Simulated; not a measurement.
Input:

TiPbO$_{3}$:
```cif
data_O3PbTi
_chemical_formula_sum 'Ti1 Pb1 O3'
_space_group_name_H-M_alt 'P 1'
_space_group_IT_number 1
_cell_length_a 3.91959
_cell_length_b 3.91959
_cell_length_c 3.91959
_cell_angle_alpha 90.000
_cell_angle_beta 90.000
_cell_angle_gamma 90.000
loop_
_space_group_symop_operation_xyz
  'x, y, z'
loop_
_atom_site_label
_atom_site_type_symbol
_atom_site_fract_x
_atom_site_fract_y
_atom_site_fract_z
_atom_site_occupancy
Ti1 Ti 0.50000 0.50000 0.50000 1
Pb1 Pb 0.00000 0.00000 0.00000 1
O1 O 0.50000 0.00000 0.50000 1
O2 O 0.00000 0.50000 0.50000 1
O3 O 0.50000 0.50000 0.00000 1
```

This is the PBEsol-relaxed structure.

Task: All from DFT-PBEsol with PAW potentials, unless another level is named. Predict the Poisson's ratio.

Result: 0.28.

Task: Predict the elastic constants (relaxed ions, GPa).

Result: C11 = 319, C12 = 127, C44 = 101.

Space group Pm-3m (cubic perovskite). This is a known high-temperature phase of the composition, computed here at zero pressure and temperature. The cell was relaxed with PBEsol under the symmetry of its start. At this level the phase is dynamically unstable (imaginary phonons). The run is not spin-polarised. Spin–orbit coupling is left out wherever it is not named.

Potentials: the earlier of the program's two PAW sets. The files were generated under PBE; for other functionals the program regenerates the frozen cores, and for LDA and PBEsol the local potential too.
